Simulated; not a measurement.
# K₂Sb₄OsF₂: settings compared

Launch command:

```bash
dft run input.yaml --threads 1 --pin off --max-ram 2560MiB --backend cpu --events-out ev --progress --plain --runs-dir out
```

input.yaml:

```yaml
crystal:
  lattice:
    - [-3.532443, 3.532443, 4.421871]
    - [3.532443, -3.532443, 4.421871]
    - [3.532443, 3.532443, -4.421871]
  atoms:
    - { symbol: Os, position: [0.0, 0.0, 0.0] }
    - { symbol: F, position: [0.212, 0.212, 0.0] }
    - { symbol: F, position: [0.788, 0.788, 0.0] }
    - { symbol: K, position: [0.75, 0.25, 0.5] }
    - { symbol: K, position: [0.25, 0.75, 0.5] }
    - { symbol: Sb, position: [0.23, 0.23, 0.46] }
    - { symbol: Sb, position: [0.23, 0.77, 0.0] }
    - { symbol: Sb, position: [0.77, 0.77, 0.54] }
    - { symbol: Sb, position: [0.77, 0.23, 0.0] }
  symmetry: { tolerance: 0.0003 }
kpoints:
  mp_grid: { grid: [4, 4, 4], shift: [0, 0, 0] }
magnetization:
  spin_polarized: false
scf:
  occupations: { method: cold, width: 0.1624 }
hamiltonian:
  pseudopotentials: { kind: paw }
  xc: pbe
basis:
  ecutwfc: 420
output:
  forces: true
  stress: true
  eigenvalues: true
```

Origin of the cell: a known structure type with other elements, at an estimated volume, so it need not be a known compound.

Output of this run (shortened):

```
SCF iter   1: F=—  HF=-42007.642013 eV  Δρ=5.92e-3  dr2=1.35e-1
SCF iter   2: F=—  HF=-42007.606643 eV  S|Δr|=    0.00e0  Δρ=2.61e-3  dr2=1.34e-2  defer=3
SCF iter   3: F=—  HF=-42007.607535 eV  S|Δr|=    0.00e0  Δρ=5.65e-4  dr2=1.20e-3  defer=3
SCF iter   4: F=—  HF=-42007.607552 eV  S|Δr|=    0.00e0  Δρ=4.30e-4  dr2=4.84e-4  defer=3
SCF iter   5: F=—  HF=-42007.607415 eV  S|Δr|=    0.00e0  Δρ=5.67e-5  dr2=1.23e-5  defer=3
SCF iter   6: F=—  HF=-42007.607341 eV  S|Δr|=    0.00e0  Δρ=1.38e-5  dr2=3.65e-7  defer=3
SCF iter   7: F=-42007.607342 eV  HF=-42007.607342 eV  S|Δr|=    0.00e0  Δρ=3.63e-6  dr2=2.31e-8
SCF 1 converged in 7 iterations: F = -42007.607342 eV  dr2 = 2.31e-8
SCF converged after 7 iterations
Stability not checked: this state was not tested for a lower state beside it, because cold or Methfessel-Paxton smearing, or corrected tetrahedra, fill the levels in a way that the test cannot read (fill_not_monotonic; […]
Free energy (F): -42007.607342 eV
Harris-Foulkes:  -42007.607342 eV  (|F-HF|=1.66e-8)
Internal energy: -42007.594017 eV  (E = F + TS)
E sigma→0 (E₀):  -42007.602900 eV
Entropy (-TS):   -0.013325 eV (-1.481 meV/atom)
Fermi energy:    8.430997 eV
--- Per-component energies (eV) ---
  E_band       = -1256.828283
  E_kinetic    = 2341.686924
  E_local      = -12453.306293  (includes V_loc(G=0)·N_el)
  E_nonlocal   = 1627.565980
  E_hartree    = 5411.621790
  E_xc         = -1257.537699
  E_vxc        = -1212.855910  (∫ρ·V_xc dr)
  E_paw        = -29282.613943  (= ΣΔE_a)
  E_vpaw       = -2383.176716  (= ΣTr[D̂ρ^β])
  E_aug_tail   = 0.003969  (compensation charges beyond the density's cutoff)
  E_ewald      = -8395.014743
  E_smearing   = -0.013325  (= −TS)
  Σ components = -42007.607342   (vs F -42007.607342, Δ=0.00e0)
--- Forces (eV/Å), atoms counted from 1 ---
  atom   1  Os    -0.000000     0.000000     0.000000
  atom   2  F     -0.000000    -0.000000     4.713380
[… 2 lines left out …]
  atom   5  K     -0.000000     0.000000     0.000000
  atom   6  Sb     4.923729     4.923729     0.000000
  atom   7  Sb    -4.923729     4.923729     0.000000
  atom   8  Sb    -4.923729    -4.923729     0.000000
  atom   9  Sb     4.923729    -4.923729    -0.000000
  max |Σ_I F_I| component: 1.77e-15 eV/Å
--- Stress (GPa, compression-positive) ---
       24.370576      -0.000000       0.000000
       -0.000000      24.370576       0.000000
        0.000000       0.000000      17.922536
  P = ⅓ Tr σ = 22.2212 GPa (222.212 kbar)
```

The same input was run again with these changes:

1. `scf.algorithm` default → density_mixing
2. `hamiltonian.pseudopotentials` { kind: paw } → { kind: nc, accuracy: standard }
3. `scf.mixing.preconditioner` default → kerker; `scf.convergence.dr2_threshold` default → 0.0001
4. `magnetization` { spin_polarized: false } → default; `crystal.atoms[0].spin` default → 2.0; `scf.max_iter` default → 80; typed moments: Os1 2

| run | end | SCF iterations | P (GPa) | max force component (eV/Å) | moment (μB) | ΔE(σ→0) (meV/atom) |
| --- | --- | --- | --- | --- | --- | --- |
| base | converged | 7 | 22.22 | 4.924 | – | 0 |
| 1 | converged | 7 | 22.22 | 4.924 | – | 0.00 |
| 2 | converged | 13 | 21.49 | 5.201 | – | – |
| 3 | converged | 7 | 22.22 | 4.922 | – | 0.00 |
| 4 | input refused | 0 | – | – | – | – |

Energies are compared only where functional, datasets, charge and starting cell are the same.

Caveats of the base run: no moments, though an odd count or open d shells may carry them; no spin-orbit coupling, though heavy elements are present; the k mesh is coarse if the cell is a metal; wide smearing.

Run 2: the cutoff lies below the datasets' advice.
Run 3: the SCF threshold is loose for forces; the printed levels are not confirmed.

The base run ran for 12 s on 1 thread of Arm Neoverse V1, on a shared host, peak memory 0.54 GiB, from the program's own first density.
